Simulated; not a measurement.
Rb2NaTlBr6 in space group Fm-3m (No. 225; Rb on 8c, Na on 4b, Tl on 4a, Br on 24e) at seven volumes, DFT-r²SCAN with PAW potentials, atoms relaxed at each in a fixed cubic cell. One row is withheld.

```json
[
 {"V (Å³/atom)": "31.931", "P (GPa)": "2.21", "gap on the k-mesh (eV)": "1.38"},
 {"V (Å³/atom)": "32.984", "P (GPa)": "?", "gap on the k-mesh (eV)": "?"},
 {"V (Å³/atom)": "34.037", "P (GPa)": "0.60", "gap on the k-mesh (eV)": "1.31"},
 {"V (Å³/atom)": "35.089", "P (GPa)": "0.00", "gap on the k-mesh (eV)": "1.29"},
 {"V (Å³/atom)": "36.142", "P (GPa)": "-0.48", "gap on the k-mesh (eV)": "1.27"},
 {"V (Å³/atom)": "37.195", "P (GPa)": "-0.90", "gap on the k-mesh (eV)": "1.25"},
 {"V (Å³/atom)": "38.247", "P (GPa)": "-1.21", "gap on the k-mesh (eV)": "1.24"}
]
```

Question: Fit the shown pressures and predict the withheld one.

Answer: P = (3/2)B₀(x^(7/2) − x^(5/2))[1 + (3/4)(B′ − 4)(x − 1)] with x = (V₀/V)^(2/3). Least squares on the six rows gives V₀ = 35.093 Å³/atom, B₀ = 18.0 GPa, B′ = 5.60. At V = 32.984, x = 1.0422 and P = 1.33 GPa. The run itself gave 1.33 GPa.

Question: Do the same for the gap.

Answer: A parabola in y = ln(V/V₀) gives E_g = 1.29 + (-0.8)y + (2)y² eV; at y = -0.0620 the fit, before its coefficients are rounded as here, gives 1.34 eV. The run gave 1.35 eV.

The workflow started from a Materials Project entry (that database holds measured and hypothetical structures alike); the Crystallography Open Database copy checked does not list it. Its standing as an ambient phase is unchecked. The cell was relaxed with r²SCAN under the symmetry of its start; its stability against distortions is not shown here. Scalar-relativistic: spin–orbit coupling is off unless named, which matters more the heavier the elements.

Potentials: the later of the program's two PAW sets.
